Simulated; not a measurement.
Molecular dynamics on a 1×1×1 supercell (3 atoms) of PbSe2 (fluorite), relaxed with r2SCAN. Forces come from PBEsol: a Langevin thermostat at fixed volume, 1700 K, steps of 3 fs. Computed, non-magnetic; the trajectory is short and the cell small, so nothing here is a converged average. The structure comes from a prototype and may be hypothetical.

```yaml
crystal:
  lattice:
    - [0.0, 3.5363334643, 3.5363334643]
    - [3.5363334643, 0.0, 3.5363334643]
    - [3.5363334643, 3.5363334643, 0.0]
  atoms:
    - { symbol: Pb, position: [0.0, 0.0, 0.0] }
    - { symbol: Se, position: [0.25, 0.25, 0.25] }
    - { symbol: Se, position: [0.75, 0.75, 0.75] }
kpoints:
  mp_grid: { grid: [4, 4, 4] }
hamiltonian:
  xc: pbesol
scf:
  occupations: { method: fermi_dirac, width: 0.146 }
md:
  ensemble: nvt_langevin
  temperature: 1700
  timestep: 3.0
  n_steps: 20
  initial_velocities: maxwell_boltzmann
  seed: 4913
```

Run as `dft run input.yaml --threads 4 --pin off --max-ram 3686MiB --backend cpu --events-out ev --progress --plain --runs-dir out`. It took 61 s on 4 threads of Arm Neoverse N1, with other jobs on the host; peak host memory 0.45 GiB.

| step | t (fs) | T (K) | free energy F from step 0 (meV/atom) | kinetic energy (meV/atom) | largest force (eV/Å) |
| --- | --- | --- | --- | --- | --- |
| 0 | 0 | 1133 | 0.0 | 146.5 | 0.00 |
| 1 | 3 | 1444 | 0.3 | 186.6 | 0.04 |
| 2 | 6 | 871 | 1.2 | 112.6 | 0.09 |
| 3 | 9 | 870 | 2.4 | 112.4 | 0.12 |
| 4 | 12 | 1051 | 3.9 | 135.9 | 0.16 |
| 5 | 15 | 576 | 5.5 | 74.5 | 0.19 |
| 6 | 18 | 832 | 7.1 | 107.5 | 0.22 |
| 7 | 21 | 787 | 8.8 | 101.7 | 0.25 |
| 8 | 24 | 516 | 10.5 | 66.6 | 0.28 |
| 9 | 27 | 649 | 12.2 | 83.9 | 0.31 |
| 10 | 30 | 656 | 14.4 | 84.8 | 0.34 |
| 11 | 33 | 685 | 16.5 | 88.5 | 0.39 |
| 12 | 36 | 1114 | 18.5 | 144.0 | 0.43 |
| 13 | 39 | 1170 | 20.7 | 151.3 | 0.48 |
| 14 | 42 | 1352 | 23.3 | 174.8 | 0.53 |
| 15 | 45 | 1325 | 25.3 | 171.2 | 0.58 |
| 16 | 48 | 1039 | 26.9 | 134.3 | 0.61 |
| 17 | 51 | 907 | 28.5 | 117.2 | 0.65 |
| 18 | 54 | 961 | 28.6 | 124.2 | 0.65 |
| 19 | 57 | 915 | 27.1 | 118.3 | 0.63 |
| 20 | 60 | 822 | 25.8 | 106.2 | 0.60 |

The temperature starts at 1133 K, is lowest at step 8 (516 K, 24 fs) and ends at 822 K. The first value is 2/3 of the setting, since velocities are drawn without the motion of the centre of mass and T is counted over all atoms. By the last step the atoms have moved 0.15 Å in the root mean square, the drift of the whole cell taken out, 0.18 Å at most.

Positions (Å) and forces (eV/Å) at step 20:
```
Pb   0.013  -0.071   0.144    -0.203   0.356   0.199
Se   1.647   1.882   2.011     0.324  -0.381  -0.330
Se   5.423   5.381   5.344    -0.122   0.025   0.131
```

Where bands overlap the cell is a metal at that level, and these k meshes limit energies, forces and stress. Overlaps of a few tenths of an eV in semilocal functionals can be an artefact that a hybrid or GW lifts.
